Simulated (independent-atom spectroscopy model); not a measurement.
Calculated core-loss signals from Born partial cross sections, each subshell integrated from its own tabulated edge; fine structure, white lines and giant resonances are missing. Listed are K, p, d and f edges from 35 to 3200 eV; where a pair is split by more than 0.35 of the window only the lower edge is given, and overlap of windows is ignored. Conditions: 200 keV beam, collection semi-angle 50 mrad, window 100 eV.

Question: Every element of the compound shows at least one peak. Which elements are present, and in what ratio?

| edge (eV) | relative intensity |
| --- | --- |
| 59 | 100.0 |
| 454 | 22.5 |
| 778 | 7.6 |

In this model the signal per atom, relative to the largest, is 1.00 for the peak at 59, 0.225 for the peak at 454.

Answer: TiCo. Assignments: 59 Co M2,3, 454 Ti L2,3, 778 Co L2,3. Intensity over signal per atom gives Co 100.0/1.00 ≈ 100, Ti 22.5/0.225 ≈ 100, in the ratio 1 : 1.
